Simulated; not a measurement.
AuCu3-type AcCd₃

Computed with an electronic-structure code (plane waves, PAW, 600 eV cutoff): PBEsol, scalar-relativistic, no spin polarisation, Γ-centred 8×8×8 mesh, 0.05 eV Gaussian smearing. The datasets are the program's generated set soft_2.

```cif
data_structure
_symmetry_space_group_name_H-M 'Pm-3m'
_symmetry_Int_Tables_number 221
_cell_length_a 4.7993
_cell_length_b 4.7993
_cell_length_c 4.7993
_cell_angle_alpha 90.000
_cell_angle_beta 90.000
_cell_angle_gamma 90.000
_cell_volume 110.55
loop_
_atom_site_label
_atom_site_type_symbol
_atom_site_symmetry_multiplicity
_atom_site_Wyckoff_symbol
_atom_site_fract_x
_atom_site_fract_y
_atom_site_fract_z
_atom_site_occupancy
Ac1 Ac 1 a 0.00000 0.00000 0.00000 1
Cd1 Cd 3 c 0.00000 0.50000 0.50000 1
```

This is a trial structure made by placing the elements on a prototype's sites, so it needn't be the stable form.

The cell above was scaled in volume, its shape and atoms being fixed by the lattice's symmetry. Energies are counted from the cell above.

Cell and atoms are those of this level's equilibrium.

```json
{"V (Å³/atom)": "26.53", "ΔE (meV/atom)": "6.9", "P (GPa)": "2.1"}
{"V (Å³/atom)": "27.08", "ΔE (meV/atom)": "1.7", "P (GPa)": "1.0"}
{"V (Å³/atom)": "27.64", "ΔE (meV/atom)": "0.0", "P (GPa)": "0.0"}
{"V (Å³/atom)": "28.19", "ΔE (meV/atom)": "?", "P (GPa)": "?"}
{"V (Å³/atom)": "28.74", "ΔE (meV/atom)": "6.0", "P (GPa)": "-1.6"}
```

Question: Fill in the withheld row.

Answer: ΔE (meV/atom): 1.5, P (GPa): -0.9.

Question: What do the points give for the equilibrium volume, the bulk modulus and its pressure derivative (third-order Birch–Murnaghan)?

Answer: V0 = 27.64 Å³/atom, B0 = 46 GPa, B0′ = 4.7.

B0·V0 = 46.4 GPa × 27.64 Å³ = 8.01 eV/atom sets the scale: near the minimum ΔE ≈ ½ B0 V0 x², with x = V/V0 − 1, and a pressure of 0.5 GPa squeezes the volume by about 1 %. At the ends of the curve: x = −4.0 % predicts 6.4 meV/atom and the run gives 6.9; x = +4.0 % predicts 6.4 meV/atom and the run gives 6.0. Compression costs more and expansion less than the parabola says, since the crystal stiffens as it shrinks; B0′ measures that.

No spin–orbit coupling, a notable omission for heavy elements. The run is a metal.

Run times: 5 of the runs behind this (PBEsol single point; inputs of 4 atoms) needed 5.7 to 23 s of wall time each (median 5.9 s), on 4 threads (processor not recorded). The program was a development build.
